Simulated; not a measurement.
# Is this CoSi₄Ni structure a true minimum?

The structure comes from a generated guess, relaxed at this level; another structure or a mixture of phases may lie lower.

Level of theory: DFT PBE, scalar-relativistic, plane waves, PAW. Plane waves to 420 eV, a k mesh through Γ of 10×10×10 on the computed 6-atom cell and Gaussian smearing (0.10 eV); no spin polarisation.

The cell below (6 atoms, space group I4mm (No. 107)) is relaxed within its symmetry.

```cif
data_structure
_symmetry_space_group_name_H-M 'P 1'
_symmetry_Int_Tables_number 1
_cell_length_a 4.8792
_cell_length_b 4.8792
_cell_length_c 4.8792
_cell_angle_alpha 109.742
_cell_angle_beta 109.742
_cell_angle_gamma 108.930
_cell_volume 89.41
loop_
_atom_site_label
_atom_site_type_symbol
_atom_site_fract_x
_atom_site_fract_y
_atom_site_fract_z
_atom_site_occupancy
Co1 Co 0.42869 0.42869 0.00000 1
Si1 Si 0.14629 0.84796 0.70166 1
Si2 Si 0.14629 0.44463 0.29834 1
Si3 Si 0.84796 0.14629 0.70166 1
Si4 Si 0.44463 0.14629 0.29834 1
Ni1 Ni 0.85420 0.85420 0.00000 1
```

For the test a repeat of it with 12 atoms (edges 4.88, 4.88, 7.94 Å) was strained at random (σ = 1.5 % a component), the atoms were moved at random (σ = 0.05 Å), and all was relaxed again on a coarse 6×6×4 mesh (in the run’s order of axes) with 0.20 eV smearing, with no symmetry imposed.

Trial moments died out on the coarse mesh, so the last step has no spin; another magnetic start might hold.

Problem. What happens?

Solution. It doesn't return. The energy falls by 684 meV/atom on that mesh, the volume changes by -11.5 %, and the end has space group Fmm2 (No. 42) at a loose tolerance. Relaxed again on a 10×10×10 mesh with 0.10 eV smearing, the new structure lies 686 meV/atom below the first (mesh in the axes of the run's cell; the cell below is made exact in the group named). Space group Fmm2 (No. 42), orthorhombic, a = 5.295 Å, b = 10.113 Å, c = 5.911 Å. Co has 8 Si at 2.35–2.48 Å and 3 Ni at 2.58–2.67 Å; Si is surrounded by 2 Co at 2.35–2.48 Å, 2 Ni at 2.36–2.46 Å, 2 Si at 2.36–2.44 Å, 1 Si at 2.70 Å and 3 Si at 2.85–2.96 Å; Ni has 8 Si at 2.36–2.46 Å and 3 Co at 2.58–2.67 Å.

```yaml
crystal:
  lattice:
    - [0.00000, 5.05638, 2.95545]
    - [2.64730, 0.00000, 2.95545]
    - [2.64730, 5.05638, 0.00000]
  atoms:
    - { symbol: Co, position: [0.42746, 0.42746, 0.57254] }
    - { symbol: Si, position: [0.50818, 0.77967, 0.75919] }
    - { symbol: Si, position: [0.77967, 0.50818, 0.95296] }
    - { symbol: Si, position: [0.24081, 0.04704, 0.49182] }
    - { symbol: Si, position: [0.04704, 0.24081, 0.22033] }
    - { symbol: Ni, position: [0.86420, 0.86420, 0.13580] }
```

Wall times with 6 to 12 atoms in the input, where recorded: PBE single point (2 runs), 7.5 to 9.9 s each; PBE cell relaxation (3 runs), 33 s to 6.8 min each. They ran on 4 threads of Intel Xeon Platinum 8488C (Sapphire Rapids). Launch command: `dft run input.yaml --threads 4 --pin off --max-ram 8192MiB --backend cpu --events-out ev --progress --plain --runs-dir out`. The times give a sense of scale, and aren't a controlled comparison. The hosts were shared, and the program was a development build.
